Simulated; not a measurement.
**ErCl and its competing phases**

Computed with DFT PBE, scalar-relativistic, plane waves, PAW, and for the lanthanide a 4f-in-core norm-conserving potential. Settings: cutoff 770 eV, Γ-centred meshes spaced at most about 0.3 Å⁻¹, and about 0.25 Å⁻¹ or finer for metals (2π included), Gaussian smearing. No spin polarisation.

Formation energies are uncorrected and refer to the elements' standard structures at the same level (Cl₂ as a molecule).

These are static total energies at zero pressure. Weakly bound directions are ill-defined at this level, which has no dispersion term (ErCl3 C2/m).

The competitors are the elements and 1 reference phase of this chemical system (from databases or known types: ErCl3), relaxed at the same level; other known phases may be missing.

The candidate was reached from: NbRu type (Pm-3m).

Space group Pm-3m (No. 221). a = 3.455 Å, b = 3.455 Å, c = 3.455 Å, α = 90.00°, β = 90.00°, γ = 90.00°
| atom | site | symmetry | x | y | z |
| --- | --- | --- | --- | --- | --- |
| Er | 1b | m-3m | 0.5000 | 0.5000 | 0.5000 |
| Cl | 1a | m-3m | 0.0000 | 0.0000 | 0.0000 |

Question: Where does it stand against these competitors?

Answer: Not stable. Its formation energy is -0.819 eV/atom. The lowest competing mixture at this composition is this:

| phase | space group | source | share of atoms | ΔE_f (eV/atom) |
| --- | --- | --- | --- | --- |
| Er | - | element | 0.3333 | 0.000 |
| ErCl3 | C2/m (No. 12) | COD | 0.6667 | -2.342 |

The mixture lies at -1.561 eV/atom, and the candidate lies 0.74 eV/atom above it. The candidate matches no cell in the subsets of the Crystallography Open Database and the Materials Project at hand. The margin is far too high for a likely synthesis. It has the caesium chloride type.

The lanthanide is trivalent by construction, without f bands, f moments or other valences. The reference runs of the other elements, and any phases without the lanthanide, used 420 eV, which shifts energies against them by under 10 meV/atom. The lanthanide's reference is the lowest of its hcp, dhcp and fcc cells.
